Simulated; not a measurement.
InGaP$_{2}$:
```xyz
4
Lattice="2.0267 1.1701 6.6448 -2.0267 1.1701 6.6448 0.0000 -2.3403 6.6448" Properties=species:S:1:pos:R:3 pbc="T T T"
In     0.0000     0.0000     9.9570
Ga     0.0000     0.0000    19.9301
P      0.0000     0.0000    17.5523
P      0.0000     0.0000     7.3806
```

x, y and z are the axes in which the lattice vectors are written.

Task: Give the proper piezoelectric stress tensor with relaxed ions from DFT-PBE with PAW potentials.

Result: In C/m², rows x, y, z, Voigt columns; mesh uncertainty up to 0.04.
```
 0.00   0.00   0.00   0.00  -0.08   0.16
 0.16  -0.16   0.00  -0.08   0.00   0.00
-0.09  -0.09   0.18   0.00   0.00   0.00
```

The elastic tensor of the same run (GPa):

```
  121   38.9   33.7  -10.7    0.0    0.0
 38.9    121   33.7   10.7    0.0    0.0
 33.7   33.7    138    0.0    0.0    0.0
-10.7   10.7    0.0   34.4    0.0    0.0
  0.0    0.0    0.0    0.0   34.4  -10.7
  0.0    0.0    0.0    0.0  -10.7   41.0
```

Task: Convert to strain constants d = e·S.

Result: In pC/N:
```
 0.0   0.0   0.0   0.0  -1.3   3.6
 1.8  -1.8   0.0  -1.3   0.0   0.0
-0.9  -0.9   1.8   0.0   0.0   0.0
```

Space group R3m. The first step of the workflow began from a Materials Project structure, measured or hypothetical; the Crystallography Open Database copy checked does not list it. With In and Ga taken as one species the cell has the higher symmetry F-43m, so it may be an ordered model of a mixed-site phase. Whether it is the stable phase at ambient conditions was not checked. The PBE relaxation kept the symmetry of its start; of distortions, only those at the zone centre were tested. Spin–orbit coupling is left out wherever it is not named.

Potentials: the later of the program's two PAW sets.
